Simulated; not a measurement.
GeO2:
Space group P4₂/mnm (No. 136); a = b = 4.4105 Å, c = 2.8702 Å, α = β = γ = 90.00°

```json
[
 {"atom": "Ge", "site": "2a", "symmetry": "m.mm", "x": "0.0000", "y": "0.0000", "z": "0.0000"},
 {"atom": "O", "site": "4f", "symmetry": "m.2m", "x": "0.3060", "y": "0.3060", "z": "0.0000"}
]
```

Relaxed at zero pressure with plane-wave PAW r²SCAN.

Q: The volume is raised by 9 % and shape and atoms relax at that volume. What pressure results, and how do the axes share the change?

A: -15.7 GPa; a 4.0 %, b 4.0 %, c 0.8 %; the energy rises by 46 meV/atom.

Q: The gap sampled on the k-mesh is 2.51 eV before. And after?

A: 1.66 eV.

Q: Give the new structure.

A: 
Space group P4₂/mnm (No. 136); a = 4.587 Å, b = 4.587 Å, c = 2.892 Å, α = 90.00°, β = 90.00°, γ = 90.00°

```
atom  site  symmetry       x       y       z
----  ----  --------  ------  ------  ------
Ge      2a      m.mm  0.0000  0.0000  0.0000
O       4f      m.2m  0.3105  0.3105  0.0000
```

The phase is kept; no other phase was compared at this pressure.

Space group P4_2/mnm (rutile). Symmetry was held in the r²SCAN relaxation; of distortions, only those at the zone centre were tested. Spin–orbit coupling is left out wherever it is not named.

Potentials: the later of the program's two PAW sets.
